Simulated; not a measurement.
InMo$_{2}$C:
```cif
data_C2In2Mo4
_chemical_formula_sum 'In2 Mo4 C2'
_space_group_name_H-M_alt 'P 1'
_space_group_IT_number 1
_cell_length_a 3.09075
_cell_length_b 3.09075
_cell_length_c 13.87436
_cell_angle_alpha 90.000
_cell_angle_beta 90.000
_cell_angle_gamma 120.000
loop_
_space_group_symop_operation_xyz
  'x, y, z'
loop_
_atom_site_label
_atom_site_type_symbol
_atom_site_fract_x
_atom_site_fract_y
_atom_site_fract_z
_atom_site_occupancy
In1 In 0.33333 0.66667 0.75000 1
In2 In 0.66667 0.33333 0.25000 1
Mo1 Mo 0.33333 0.66667 0.08063 1
Mo2 Mo 0.66667 0.33333 0.58063 1
Mo3 Mo 0.66667 0.33333 0.91937 1
Mo4 Mo 0.33333 0.66667 0.41937 1
C1 C 0.00000 0.00000 0.00000 1
C2 C 0.00000 0.00000 0.50000 1
```

Relaxed with PBEsol.

### Question
Which orbitals make up the states near the Fermi level in DFT-PBEsol with PAW potentials?

### Answer
Within 0.5 eV of the Fermi level: Mo 4d 83 %, In 5p 7 %. Projections are on Löwdin-orthogonalised atomic valence shells; empty p or d shells of many metals are not among them.

### Question
Tabulate the density of states.

### Answer
States/eV per cell of 8 atoms, in 0.25 eV bins, energy from the Fermi level.

| E (eV) | total | Mo 4d | C 2p | In 5p |
|---|---|---|---|---|
| -7.85 | 0.90 | 0.15 | 0.06 | 0.26 |
| -7.60 | 0.96 | 0.19 | 0.09 | 0.27 |
| -7.35 | 1.20 | 0.30 | 0.19 | 0.28 |
| -7.10 | 2.02 | 0.66 | 0.52 | 0.30 |
| -6.85 | 3.12 | 1.19 | 1.05 | 0.26 |
| -6.60 | 3.32 | 1.31 | 1.20 | 0.23 |
| -6.35 | 4.11 | 1.60 | 1.56 | 0.26 |
| -6.10 | 3.88 | 1.55 | 1.46 | 0.25 |
| -5.85 | 5.20 | 2.30 | 1.85 | 0.32 |
| -5.60 | 5.42 | 2.40 | 2.05 | 0.28 |
| -5.35 | 4.75 | 2.21 | 1.86 | 0.19 |
| -5.10 | 13.99 | 6.68 | 6.24 | 0.30 |
| -4.85 | 6.23 | 2.50 | 2.81 | 0.33 |
| -4.60 | 1.75 | 0.49 | 0.44 | 0.30 |
| -4.35 | 1.33 | 0.35 | 0.23 | 0.22 |
| -4.10 | 1.78 | 1.11 | 0.09 | 0.13 |
| -3.85 | 2.86 | 2.42 | 0.06 | 0.06 |
| -3.60 | 3.10 | 2.69 | 0.06 | 0.19 |
| -3.35 | 5.07 | 4.05 | 0.11 | 0.63 |
| -3.10 | 5.22 | 2.99 | 0.19 | 1.55 |
| -2.85 | 5.83 | 3.37 | 0.24 | 1.67 |
| -2.60 | 6.86 | 4.21 | 0.27 | 1.73 |
| -2.35 | 5.24 | 3.37 | 0.23 | 1.17 |
| -2.10 | 5.76 | 3.57 | 0.22 | 1.38 |
| -1.85 | 4.20 | 3.30 | 0.09 | 0.53 |
| -1.60 | 4.08 | 3.69 | 0.03 | 0.18 |
| -1.35 | 2.54 | 2.26 | 0.03 | 0.16 |
| -1.10 | 2.51 | 2.10 | 0.07 | 0.24 |
| -0.85 | 3.62 | 2.99 | 0.14 | 0.37 |
| -0.60 | 4.01 | 3.40 | 0.15 | 0.33 |
| -0.35 | 5.45 | 4.71 | 0.19 | 0.32 |
| -0.10 | 5.39 | 4.49 | 0.24 | 0.34 |
| 0.15 | 4.89 | 3.92 | 0.28 | 0.35 |
| 0.40 | 5.73 | 4.63 | 0.33 | 0.39 |
| 0.65 | 5.75 | 4.77 | 0.32 | 0.28 |
| 0.90 | 4.27 | 3.60 | 0.20 | 0.16 |
| 1.15 | 8.30 | 7.42 | 0.33 | 0.23 |
| 1.40 | 6.76 | 5.85 | 0.34 | 0.34 |
| 1.65 | 5.56 | 4.30 | 0.49 | 0.48 |
| 1.90 | 4.66 | 3.43 | 0.41 | 0.55 |
| 2.15 | 5.01 | 3.45 | 0.32 | 0.94 |
| 2.40 | 4.19 | 2.67 | 0.36 | 0.86 |
| 2.65 | 3.08 | 1.67 | 0.37 | 0.61 |
| 2.90 | 3.90 | 1.79 | 0.58 | 0.70 |
| 3.15 | 3.69 | 1.58 | 0.60 | 0.65 |
| 3.40 | 3.23 | 1.37 | 0.62 | 0.44 |
| 3.65 | 4.17 | 1.78 | 0.85 | 0.46 |
| 3.90 | 5.54 | 2.34 | 1.03 | 0.65 |
| 4.15 | 4.91 | 2.02 | 1.02 | 0.60 |
| 4.40 | 4.59 | 1.85 | 0.99 | 0.56 |
| 4.65 | 4.57 | 1.78 | 1.00 | 0.63 |

Space group P6_3/mmc. The start of the workflow was typed in or built on a structure type; neither database checked (COD, Materials Project) lists it. Whether it is the stable phase at ambient conditions was not checked. The PBEsol relaxation kept the symmetry of its start; its stability against distortions is not shown here. The run is not spin-polarised. Scalar-relativistic: spin–orbit coupling is off unless named, which matters more the heavier the elements.

Potentials: the earlier of the program's two PAW sets. The files were generated under PBE; for other functionals the program regenerates the frozen cores, and for LDA and PBEsol the local potential too.
